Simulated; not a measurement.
An input:

Input:
```yaml
crystal:
  lattice:
    - [-3.3512908003, 3.3512908003, 3.3512908003]
    - [3.3512908003, -3.3512908003, 3.3512908003]
    - [3.3512908003, 3.3512908003, -3.3512908003]
  atoms:
    - { symbol: Zr, position: [0.25, 0.625, 0.375] }
    - { symbol: Zr, position: [0.75, 0.875, 0.125] }
    - { symbol: Zr, position: [0.375, 0.25, 0.625] }
    - { symbol: Zr, position: [0.125, 0.75, 0.875] }
    - { symbol: Zr, position: [0.625, 0.375, 0.25] }
    - { symbol: Zr, position: [0.875, 0.125, 0.75] }
    - { symbol: N, position: [0.1418088943, 0.1418088943, 0.1418088943] }
    - { symbol: N, position: [0.5, 0.0, 0.3581911057] }
    - { symbol: N, position: [0.0, 0.3581911057, 0.5] }
    - { symbol: N, position: [0.3581911057, 0.5, 0.0] }
    - { symbol: N, position: [0.6418088943, 0.6418088943, 0.6418088943] }
    - { symbol: N, position: [0.5, 0.0, 0.8581911057] }
    - { symbol: N, position: [0.8581911057, 0.5, 0.0] }
    - { symbol: N, position: [0.0, 0.8581911057, 0.5] }
kpoints:
  mp_grid: { grid: [6, 6, 6] }
basis: { xc_grid: 2 }
hamiltonian:
  xc: pbesol
  pseudopotentials: { kind: paw }
scf:
  occupations: { method: gaussian, width: 0.01 }
relax:
  f_tol: 0.002
  max_steps: 60
  cell: { stress_tol: 0.03 }
output: { eigenvalues: true }
```

**Question.** How many symmetry operations and irreducible k-points will the run report?

**Answer.** 24 operations, 16 of 216 k-points.

**Question.** With a cutoff of 420 eV, how many plane waves at Γ?

**Answer.** 2899.

It took very roughly 40 core-seconds on shared server cores.

Space group I-43d. Symmetry was held in the PBEsol relaxation. The run is not spin-polarised.

Potentials: the later of the program's two PAW sets.

The program is a plane-wave DFT code.
